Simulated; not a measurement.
AcAs in the WC-type structure, explained

Method: PBE, scalar-relativistic; no spin polarisation; PAW, 600 eV, Γ-centred 10×10×8 mesh, 0.05 eV Gaussian smearing. The datasets are the program's generated set soft_2.

The start was a prototype's sites filled with these elements, not a measured cell.

The relaxed structure (symmetry read at 0.01 Å). It takes space group P-6m2 (No. 187, hexagonal). Conventional cell: a = 4.386 Å, b = 4.386 Å, c = 4.017 Å, α = 90.00°, β = 90.00°, γ = 120.00°. Ac (site symmetry -6m2) has 6 As at 3.23 Å as nearest neighbours. As (site symmetry -6m2) is surrounded by 6 Ac at 3.23 Å. (Shells end 15 % past the nearest neighbour.)

**Question.** Should it be a metal or an insulator?

**Answer.** Formal charges Ac³⁺, As³⁻ balance and leave closed shells on every ion, so a gap is expected, but the run's is only 0.04 eV, under the smearing width; semilocal functionals make gaps too small.

**Question.** How ionic is it?

**Answer.** Bader charges against formal ones: Ac +1.67 (+3), As −1.67 (−3). The cations give up 56 % of the formal charge; Bader charges stay under formal ones because the anions' density reaches into the cations' basins, the more so the higher the formal charge and the softer the anion.

**Question.** How stiff is it, in energy terms?

**Answer.** B0·V0 = 53.6 GPa × 33.46 Å³ = 11.19 eV/atom sets the scale: near the minimum ΔE ≈ ½ B0 V0 x², with x = V/V0 − 1, and a pressure of 0.5 GPa squeezes the volume by about 1 %. At the ends of the curve: x = −5.5 % predicts 16.9 meV/atom and the run gives 18.6; x = +10.0 % predicts 56.0 meV/atom and the run gives 47.7. The curve is steeper than the parabola on the compressed side and flatter on the expanded side: the bulk modulus rises with pressure.

**Question.** Which Debye temperature follows from the elastic moduli?

**Answer.** K = 54 GPa and G = 19.2 GPa (Hill). With a density of 7.491 g/cm³ (mean mass 151.0 u, 33.46 Å³/atom), K = 54.1 and G = 19.19 GPa from the unrounded constants, v_l = √((K + 4G/3)/ρ) = 3260 m/s and v_t = √(G/ρ) = 1600 m/s. The mean [(1/v_l³ + 2/v_t³)/3]^(−1/3) is 1800 m/s, and θ_D = (ħ/k_B)(6π²/V)^(1/3) v_m ≈ 170 K, with V the volume an atom.

All results together:

| Quantity | Value |
| --- | --- |
| Volume | 33.46 Å³/atom |
| Band gap | 0.04 eV (close to the smearing width) (band path included; the mesh alone gives 0.14 eV) |
| Smallest direct gap | 0.04 eV |
| Bader charges | Ac 1.67; As -1.67 e |
| f electrons (orthogonalised atomic orbitals) | Ac 0.43 |
| Formation energy from the elements (0 K, uncorrected) | -1.24 eV/atom |
| Bulk modulus (Birch–Murnaghan) | 54 GPa |
| Pressure derivative B0′ | 4.0 |
| Shear modulus (Hill) | 19.2 GPa |
| Young's modulus | 51 GPa |
| Poisson's ratio | 0.34 |
| Elastically stable | yes |

For elements this heavy, spin–orbit coupling would shift levels and gaps; it isn't included here.

Wall times with 2 atoms in the input, where recorded: PBE fixed-volume relaxation (7 runs), 24 to 30 s each; PBE single point, 33 s; PBE elastic-constant run, 3.7 min. They ran on 2 threads of Intel Xeon Platinum 8488C (Sapphire Rapids). Launch command: `dft run input.yaml --threads 2 --pin off --max-ram 3072MiB --backend cpu --events-out ev --progress --plain --runs-dir out`. The times give a sense of scale, and aren't a controlled comparison. The hosts were shared, and the program was a development build.
